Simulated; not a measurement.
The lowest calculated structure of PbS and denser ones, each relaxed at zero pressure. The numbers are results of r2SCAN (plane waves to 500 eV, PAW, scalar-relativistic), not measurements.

```tsv
structure	E − E(first row) (eV/atom)	V (Å³/atom)
Fm-3m, cF8, rock salt type	0	26.65
I2₁3, cI16, AFLOW prototype AB_cI16_199_a_a (B_a)	0.251	24.71
Fd-3m, cF16, AFLOW prototype AB_cF16_227_a_b (B32, as in NaTl)	0.90	23.96
```

Question: Estimate from H = E + PV, with the volumes held at these values, the pressure at which each denser structure becomes favourable. Which of these comes first?

Answer: The enthalpies cross at P = ΔE / (−ΔV); 1 eV/Å³ is 160.2 GPa.
- I2₁3, cI16, AFLOW prototype AB_cI16_199_a_a (B_a): 0.251 / (26.65 − 24.71) × 160.2 ≈ 21 GPa
- Fd-3m, cF16, AFLOW prototype AB_cF16_227_a_b (B32, as in NaTl): 0.90 / (26.65 − 23.96) × 160.2 ≈ 54 GPa (too high for this estimate to mean much)

First among these: I2₁3, cI16, AFLOW prototype AB_cI16_199_a_a (B_a), near 21 GPa. This is a crossing with rock salt only, not the transition PbS is known to make: its orthorhombic and CsCl-type high-pressure phases are not among these rows. This leaves out the compression of both phases, so the common tangent of the full E(V) curves can lie elsewhere, the more so the higher the pressure; energy differences of these cells are good to about 0.01 eV/atom.

 4 generated cells of layers, chains or molecules, poorly bound without dispersion, are left out. Each run could gain symmetry but not lose that of its start, so entries can be saddle points. From databases, or of a type measured for this composition: Fm-3m, cF8, rock salt type; the others are generated cells (placed on structure types, drawn at random, substituted or restacked) that were not matched to a known phase here. Energies are at zero temperature and pressure, without zero-point motion. No spin polarisation in the result.
